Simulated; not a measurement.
Si:
```cif
data_Si4
_chemical_formula_sum 'Si4'
_space_group_name_H-M_alt 'P63/mmc'
_space_group_IT_number 194
_space_group_name_Hall '-P 6c 2c'
_cell_length_a 3.82521
_cell_length_b 3.82521
_cell_length_c 6.32354
_cell_angle_alpha 90.000
_cell_angle_beta 90.000
_cell_angle_gamma 120.000
loop_
_atom_site_label
_atom_site_type_symbol
_atom_site_symmetry_multiplicity
_atom_site_Wyckoff_symbol
_atom_site_fract_x
_atom_site_fract_y
_atom_site_fract_z
_atom_site_occupancy
Si1 Si 4 f 0.33333 0.66667 0.06298 1
```

This is the PBEsol-relaxed structure.

All from DFT-PBEsol with PAW potentials, unless another level is named. Estimate the band gap.

0.30 eV (indirect).

And the smallest direct gap on the standard path?

0.97 eV.

Predict the valence-band maximum.

at Γ.

Predict the conduction-band minimum.

at M (3 equivalent valleys).

Space group P6_3/mmc. The first step of the workflow began from a Materials Project structure, measured or hypothetical; the Crystallography Open Database copy checked does not list it. It is not the phase usual at ambient conditions (space group No. 227). The cell was relaxed with PBEsol under the symmetry of its start; whether a distortion lowers the energy is not shown.

Potentials: the earlier of the program's two PAW sets. The files were generated under PBE; for other functionals the program regenerates the frozen cores, and for LDA and PBEsol the local potential too.
